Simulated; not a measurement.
Input:

Input:
```yaml
crystal:
  lattice:
    - [0.0, 2.4559671302, 2.4559671302]
    - [2.4559671302, 0.0, 2.4559671302]
    - [2.4559671302, 2.4559671302, 0.0]
  atoms:
    - { symbol: Yb, position: [0.0, 0.0, 0.0] }
kpoints:
  mp_grid: { grid: [14, 14, 14] }
basis: { xc_grid: 2 }
hamiltonian:
  xc: lda
  pseudopotentials: { paw: { folder: ./paw }, kind: paw }
scf:
  occupations: { method: gaussian, width: 0.1 }
relax:
  f_tol: 0.01
  max_steps: 60
  cell: { stress_tol: 0.008 }
output: { eigenvalues: true }
```

Output (shortened):

```
Pseudopotential: Yb, paw, valence charge 24
Functional definition: SPW92
Crystal: 1 atoms, lattice volume = 29.628 Å³
Basis set: ecut = 420 eV, 561 PW (Γ), exchange–correlation on 48×48×48 points (8 copies of the dense FFT grid, shifted against one another)
Bands: 16, of which v1, the nominal top of the filled ones, is band 12 counted from 1 (11 counted from 0)
Symmetry: 48 space group operations
Space group: Fm-3m (ITA 225), of the structure as read, at distance tolerance 3.1e-5 Å
k-points: 104 of 2744
SCF iter   1: F=—  HF=-13560.868720 eV  |F-HF|=—  |Δ(HF+E_count)|=         —  Δρ=3.26e-2  dr2=2.10e-1  ethr=3.10e-3  ⟨swp⟩=6.1  Hψ=9748  notcnv=0
preconditioner: auto → Kerker (q_TF=auto, 2.634 Å⁻¹)
SCF iter   2: F=—  HF=-13560.847290 eV  |F-HF|=—  |Δ(HF+E_count)|=   2.14e-2  Δρ=7.13e-3  dr2=1.07e-2  ethr=8.74e-4  ⟨swp⟩=2.2  Hψ=3821  notcnv=0
SCF iter   3: F=—  HF=-13560.852748 eV  |F-HF|=—  |Δ(HF+E_count)|=   5.46e-3  Δρ=3.74e-3  dr2=3.49e-3  ethr=4.47e-5  ⟨swp⟩=2.0  Hψ=2930  notcnv=0
SCF iter   4: F=—  HF=-13560.851397 eV  |F-HF|=—  |Δ(HF+E_count)|=   1.35e-3  Δρ=1.88e-3  dr2=1.02e-3  ethr=1.45e-5  ⟨swp⟩=2.0  Hψ=3018  notcnv=0
SCF iter   5: F=—  HF=-13560.851742 eV  |F-HF|=—  |Δ(HF+E_count)|=   3.45e-4  Δρ=5.84e-4  dr2=9.27e-5  ethr=4.24e-6  ⟨swp⟩=2.5  Hψ=2266  notcnv=0
SCF iter   6: F=—  HF=-13560.851769 eV  |F-HF|=—  |Δ(HF+E_count)|=   2.72e-5  Δρ=6.12e-4  dr2=7.96e-5  ethr=3.86e-7  ⟨swp⟩=2.2  Hψ=2514  notcnv=0
SCF iter   7: F=—  HF=-13560.851763 eV  |F-HF|=—  |Δ(HF+E_count)|=   6.19e-6  Δρ=6.51e-5  dr2=1.84e-6  ethr=3.32e-7  ⟨swp⟩=1.0  Hψ=1668  notcnv=0
SCF iter   8: F=—  HF=-13560.851763 eV  |F-HF|=—  |Δ(HF+E_count)|=   1.02e-7  Δρ=3.59e-5  dr2=3.98e-7  ethr=7.66e-9  ⟨swp⟩=2.5  Hψ=2970  notcnv=0
SCF iter   9: F=-13560.851763 eV  HF=-13560.851763 eV  |F-HF|=1.00e-9  |Δ(HF+E_count)|=   3.62e-8  Δρ=2.25e-6  dr2=1.89e-9  ethr=4.17e-10  ⟨swp⟩=8.5  Hψ=9734  notcnv=0
SCF 1 converged in 9 iterations: F = -13560.851763 eV  dr2 = 1.89e-9
relax step   1: F+E_penalty+E_count = -13560.85176254 eV  Δ(F+E_penalty+E_count) = +0.000e0 eV  max|allowed force component| = 0.000e0 eV/Å  Δτ_max = 0.0000 Å  P = +0.048 GPa  Ω = 29.628 Å³  (9 SCF iters, dr2 threshold 1.00e-7 eV, accepted)
Crystal: 1 atoms, lattice volume = 29.660 Å³
iter 1 solved again at ethr=2.08e-7 eV; its pass at ethr=3.10e-3 eV (dr2=5.00e-5 eV) is discarded
SCF iter   1: F=—  HF=-13560.851760 eV  |F-HF|=—  |Δ(HF+E_count)|=         —  Δρ=4.15e-4  dr2=3.54e-5  ethr=2.08e-7  ⟨swp⟩=2.0  Hψ=9829  notcnv=0
preconditioner: auto → Kerker (q_TF=auto, 2.634 Å⁻¹)
SCF iter   2: F=—  HF=-13560.851758 eV  |F-HF|=—  |Δ(HF+E_count)|=   2.45e-6  Δρ=1.82e-4  dr2=7.20e-6  ethr=1.47e-7  ⟨swp⟩=1.0  Hψ=1665  notcnv=0
SCF iter   3: F=—  HF=-13560.851757 eV  |F-HF|=—  |Δ(HF+E_count)|=   9.45e-7  Δρ=1.67e-5  dr2=1.11e-7  ethr=3.00e-8  ⟨swp⟩=2.0  Hψ=2366  notcnv=0
SCF iter   4: F=—  HF=-13560.851757 eV  |F-HF|=—  |Δ(HF+E_count)|=   1.35e-7  Δρ=1.35e-5  dr2=5.32e-8  ethr=4.61e-10  ⟨swp⟩=2.6  Hψ=3211  notcnv=0
iter 5 did not close the SCF: its close was put off for the readings that it lacked (scf_convergence_deferred on its scf_iter line)
SCF iter   5: F=-13560.851757 eV  HF=-13560.851757 eV  |F-HF|=1.72e-9  |Δ(HF+E_count)|=   1.09e-9  Δρ=2.54e-6  dr2=1.44e-9  ethr=2.22e-10  ⟨swp⟩=2.7  Hψ=2634  notcnv=0
SCF iter   6: F=-13560.851757 eV  HF=-13560.851757 eV  |F-HF|=1.35e-10  |Δ(HF+E_count)|=  3.26e-10  Δρ=7.18e-7  dr2=2.21e-10  ethr=5.98e-12  ⟨swp⟩=4.2  Hψ=8392  notcnv=0
SCF 2 converged in 6 iterations: F = -13560.851757 eV  dr2 = 2.21e-10
relax step   2: F+E_penalty+E_count = -13560.85175706 eV  Δ(F+E_penalty+E_count) = +5.478e-6 eV  max|allowed force component| = 0.000e0 eV/Å  Δτ_max = 0.0000 Å  P = +0.021 GPa  Ω = 29.660 Å³  energy of the carried Pulay correction = -1.246e-5 eV  (6 SCF …
Crystal: 1 atoms, lattice volume = 29.686 Å³
iter 1 solved again at ethr=1.32e-7 eV; its pass at ethr=3.10e-3 eV (dr2=3.16e-5 eV) is discarded
SCF iter   1: F=—  HF=-13560.851751 eV  |F-HF|=—  |Δ(HF+E_count)|=         —  Δρ=3.28e-4  dr2=2.23e-5  ethr=1.32e-7  ⟨swp⟩=2.0  Hψ=9855  notcnv=0
preconditioner: auto → Kerker (q_TF=auto, 2.633 Å⁻¹)
SCF iter   2: F=—  HF=-13560.851749 eV  |F-HF|=—  |Δ(HF+E_count)|=   1.35e-6  Δρ=1.45e-4  dr2=4.59e-6  ethr=9.28e-8  ⟨swp⟩=1.0  Hψ=1665  notcnv=0
SCF iter   3: F=—  HF=-13560.851749 eV  |F-HF|=—  |Δ(HF+E_count)|=   5.63e-7  Δρ=1.37e-5  dr2=7.61e-8  ethr=1.91e-8  ⟨swp⟩=1.9  Hψ=2337  notcnv=0
SCF iter   4: F=—  HF=-13560.851749 eV  |F-HF|=—  |Δ(HF+E_count)|=   1.64e-8  Δρ=1.00e-5  dr2=3.04e-8  ethr=3.17e-10  ⟨swp⟩=2.5  Hψ=3137  notcnv=0
SCF iter   5: F=—  HF=-13560.851749 eV  |F-HF|=—  |Δ(HF+E_count)|=  2.27e-10  Δρ=2.50e-6  dr2=1.13e-9  ethr=1.27e-10  ⟨swp⟩=2.7  Hψ=2781  notcnv=0
SCF iter   6: F=-13560.851749 eV  HF=-13560.851749 eV  |F-HF|=1.18e-10  |Δ(HF+E_count)|=  8.55e-11  Δρ=6.02e-7  dr2=1.63e-10  ethr=4.70e-12  ⟨swp⟩=6.0  Hψ=7761  notcnv=0
SCF 3 converged in 6 iterations: F = -13560.851749 eV  dr2 = 1.63e-10
relax step   3: F+E_penalty+E_count = -13560.85174888 eV  Δ(F+E_penalty+E_count) = +8.185e-6 eV  max|allowed force component| = 0.000e0 eV/Å  Δτ_max = 0.0000 Å  P = +0.000 GPa  Ω = 29.686 Å³  energy of the carried Pulay correction = -2.234e-5 eV  (6 SCF …
Crystal: 1 atoms, lattice volume = 29.686 Å³
iter 1 solved again at ethr=4.53e-9 eV; its pass at ethr=3.10e-3 eV (dr2=1.09e-6 eV) is discarded
SCF iter   1: F=—  HF=-13560.851771 eV  |F-HF|=—  |Δ(HF+E_count)|=         —  Δρ=2.57e-6  dr2=4.02e-10  ethr=4.53e-9  ⟨swp⟩=6.7  Hψ=18600  notcnv=0
preconditioner: auto → Kerker (q_TF=auto, 2.633 Å⁻¹)
SCF iter   2: F=—  HF=-13560.851772 eV  |F-HF|=—  |Δ(HF+E_count)|=   6.26e-7  Δρ=2.54e-6  dr2=1.31e-9  ethr=1.68e-12  ⟨swp⟩=4.0  Hψ=4906  notcnv=0
SCF iter   3: F=—  HF=-13560.851772 eV  |F-HF|=—  |Δ(HF+E_count)|=   1.00e-9  Δρ=1.02e-6  dr2=3.72e-10  ethr=1.68e-12  ⟨swp⟩=2.7  Hψ=3388  notcnv=0
SCF iter   4: F=—  HF=-13560.851772 eV  |F-HF|=—  |Δ(HF+E_count)|=  2.07e-10  Δρ=3.82e-7  dr2=5.52e-11  ethr=1.55e-12  ⟨swp⟩=2.1  Hψ=1798  notcnv=0
SCF iter   5: F=—  HF=-13560.851772 eV  |F-HF|=—  |Δ(HF+E_count)|=  1.82e-12  Δρ=6.21e-8  dr2=1.98e-12  ethr=2.30e-13 (applied; sched 1.00e-12)  ⟨swp⟩=2.8  Hψ=3017  notcnv=0
SCF iter   6: F=—  HF=-13560.851772 eV  |F-HF|=—  |Δ(HF+E_count)|=    0.00e0  Δρ=3.73e-8  dr2=3.14e-13  ethr=8.26e-15 (applied; sched 1.00e-12)  ⟨swp⟩=2.2  Hψ=2783  notcnv=0
SCF iter   7: F=-13560.851772 eV  HF=-13560.851772 eV  |F-HF|=3.64e-12  |Δ(HF+E_count)|=  1.82e-12  Δρ=1.16e-8  dr2=1.29e-14  ethr=1.00e-12  ⟨swp⟩=6.6  Hψ=8394  notcnv=0
SCF 4 converged in 7 iterations: F = -13560.851772 eV  dr2 = 1.29e-14
relax step   4: F+E_penalty+E_count = -13560.85177179 eV  Δ(F+E_penalty+E_count) = -2.291e-5 eV  max|allowed force component| = 0.000e0 eV/Å  Δτ_max = 0.0000 Å  P = +0.000 GPa  Ω = 29.686 Å³  stress off target by 4.71e-4 GPa  SCF on the basis re-selected at …
basis re-selected at this cell: Δ(F+E_penalty+E_count) = -2.291e-5 eV, ΔP = +0.000 GPa vs the last step
SCF converged after 7 iterations
Free energy (F): -13560.851772 eV
Harris-Foulkes:  -13560.851772 eV  (|F-HF|=3.64e-12)
Internal energy: -13560.845207 eV  (E = F + TS)
E sigma→0 (E₀):  -13560.848489 eV
Entropy (-TS):   -0.006565 eV (-6.565 meV/atom)
Fermi energy:    12.624382 eV
--- Per-component energies (eV) ---
  E_band       = 47.684363
  E_kinetic    = 347.038289
  E_local      = -6271.316822  (includes V_loc(G=0)·N_el)
  E_nonlocal   = 960.277891
  E_hartree    = 2715.172179
  E_xc         = -160.261879
  E_vxc        = -187.760363  (∫ρ·V_xc dr)
  E_paw        = -7285.500394  (= ΣΔE_a)
  E_vpaw       = -230.898993  (= ΣTr[D̂ρ^β])
  E_aug_tail   = 0.000012  (compensation charges beyond the density's cutoff)
  E_ewald      = -3868.435557
  E_core_change = 2.181074  (= ΣΔE_core)
  E_smearing   = -0.006565  (= −TS)
  E_closure    = 0.000000  (closes the sum)
  Σ components = -13560.851772   (vs F -13560.851772, Δ=0.00e0)
  [band-id]    e_kinetic+e_local+e_nonlocal+2·e_hartree+e_vxc+e_vpaw+e_augmentation_tail = 47.684373   (vs E_band 47.684363, Δ=9.12e-6)
--- Forces (eV/Å), atoms counted from 1 ---
  atom   1  Yb     0.00000000     0.00000000     0.00000000
  max |Σ_I F_I| component: 0.0 eV/Å
--- Stress (GPa, compression-positive) ---
        0.000471       0.000000       0.000000
        0.000000       0.000471       0.000000
        0.000000       0.000000       0.000471
  P = ⅓ Tr σ = 0.0005 GPa (0.005 kbar)
--- Band table (eV; the first three rows and the last of 104) ---
  k-point 0: bands = ["-38.8633", "-10.8948", "-10.8948", "-10.8948", "7.0946", "12.0304", "12.1712", "12.1712", "12.1712", "12.3226", "12.3226", "12.3226", "15.6157", "15.6157", "15.6157", "18.1873"]
  k-point 1: bands = ["-38.8613", "-10.9289", "-10.8990", "-10.8990", "7.2417", "12.0313", "12.1679", "12.1751", "12.1751", "12.3123", "12.3123", "12.3229", "15.4407", "15.6935", "15.6935", "18.0939"]
  k-point 2: bands = ["-38.8557", "-11.0231", "-10.9109", "-10.9109", "7.6656", "12.0349", "12.1590", "12.1862", "12.1862", "12.2864", "12.2864", "12.3236", "15.0126", "15.8692", "15.8692", "17.9254"]
  k-point 103: bands = ["-38.8093", "-11.3562", "-11.2733", "-11.1338", "11.9793", "12.1342", "12.1721", "12.1769", "12.2071", "12.2173", "12.2509", "12.5351", "13.3341", "13.9318", "16.2317", "20.7201"]
--- Relaxed structure (3 steps of the walk, 3 accepted, 1 SCFs on fresh bases) ---
  F+E_penalty+E_count = -13560.85177179 eV   max|allowed force component| = 0.000e0 eV/Å   (the final SCF, on the basis selected at the relaxed cell)
  cell:  # Å, volume = 29.6856 Å³
    - [0.0, 2.4575660612042842, 2.4575660612042842]
    - [2.4575660612042842, 0.0, 2.4575660612042842]
    - [2.4575660612042842, 2.4575660612042842, 0.0]
  atoms:
    - { symbol: Yb, position: [0.0, 0.0, 0.0] }
```

Cost: around 11 core-seconds (rough) on shared cores.

The cell was relaxed with LDA under the symmetry of its start. No spin polarisation was allowed. The 4f shell is in the valence. No Hubbard U is applied. Spin–orbit coupling is left out wherever it is not named.

Potentials: the earlier of the program's two PAW sets. The files were generated under PBE; for other functionals the program regenerates the frozen cores, and for LDA and PBEsol the local potential too.

The program is a plane-wave DFT code.
